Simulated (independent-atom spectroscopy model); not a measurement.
**X-ray reflectivity of IrO₂ / ZnSe / Ru / MgO**

Model calculation of the specular X-ray reflectivity by Parratt recursion with Névot-Croce roughness and Henke factors; no beam divergence or background; θ is the grazing angle of incidence, not 2θ. Photon energy 8047.8 eV; layers from the top.

```
layer  density (g/cm³)  thickness (nm)  roughness of its top (nm)
 IrO₂            10.23            8.56                       0.61
 ZnSe             5.13            22.7                       0.56
   Ru            12.07            53.5                        0.4
  MgO             3.58       substrate                       0.65
```

(θ (°), log₁₀ R): (0.060, -0.01), (0.070, -0.01), (0.080, -0.01), (0.090, -0.02), (0.100, -0.02), (0.110, -0.02), (0.120, -0.02), (0.130, -0.02), (0.140, -0.03), (0.150, -0.03), (0.160, -0.03), (0.170, -0.03), (0.180, -0.03), (0.190, -0.04), (0.200, -0.04), (0.210, -0.04), (0.220, -0.04), (0.230, -0.05), (0.240, -0.05), (0.250, -0.05), (0.260, -0.06), (0.270, -0.06), (0.280, -0.07), (0.290, -0.08), (0.300, -0.08), (0.310, -0.10), (0.320, -0.13), (0.330, -0.27), (0.340, -0.18), (0.350, -0.12), (0.360, -0.12), (0.370, -0.15), (0.380, -0.19), (0.390, -0.29), (0.400, -0.67), (0.410, -0.91), (0.420, -0.28), (0.430, -0.19), (0.440, -0.20), (0.450, -0.23)

Away from its ends the grid shows 2 minima deeper than 0.02 in log₁₀ R, and log₁₀ R is -0.2 at 0.45°.
